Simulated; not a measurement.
CdTe (wurtzite, P6_3mc) under volume change, r²SCAN in a plane-wave PAW code, shape and atoms relaxed at each volume.

```tsv
V (Å³/atom)	E − E(relaxed) (meV/atom)	P (GPa)	gap on the k-mesh (eV)
32.119	42.6	4.69	1.51
33.178	(withheld)	(withheld)	(withheld)
34.237	4.2	1.31	1.31
35.296	0.0	0.00	1.21
36.355	(withheld)	(withheld)	(withheld)
37.414	14.2	-2.04	1.01
38.473	30.4	-2.83	0.93
```

Task: Fill in the missing entries.

Result: 
- 33.178, E − E(relaxed) (meV/atom): 17.8
- 33.178, P (GPa): 2.86
- 33.178, gap on the k-mesh (eV): 1.42
- 36.355, E − E(relaxed) (meV/atom): 3.8
- 36.355, P (GPa): -1.11
- 36.355, gap on the k-mesh (eV): 1.11

Task: What does a third-order Birch–Murnaghan fit give for V₀, B₀ and B′?

Result: V₀ = 35.30 Å³/atom, B₀ = 40.0 GPa, B′ = 4.6.

Task: How does the gap respond to pressure near equilibrium?

Result: dE_g/d ln V ≈ -3.3 eV, so dE_g/dP = −(dE_g/d ln V)/B₀ ≈ 82 meV/GPa (for the gap sampled on this mesh).

The workflow started from a Materials Project entry (that database holds measured and hypothetical structures alike); the Crystallography Open Database copy checked does not list it. It is not the phase usual at ambient conditions (space group No. 216). Symmetry was held in the r²SCAN relaxation; of distortions, only those at the zone centre were tested. Scalar-relativistic: spin–orbit coupling is off unless named, which matters more the heavier the elements.

Potentials: the earlier of the program's two PAW sets. The files were generated under PBE; for other functionals the program regenerates the frozen cores, and for LDA and PBEsol the local potential too.
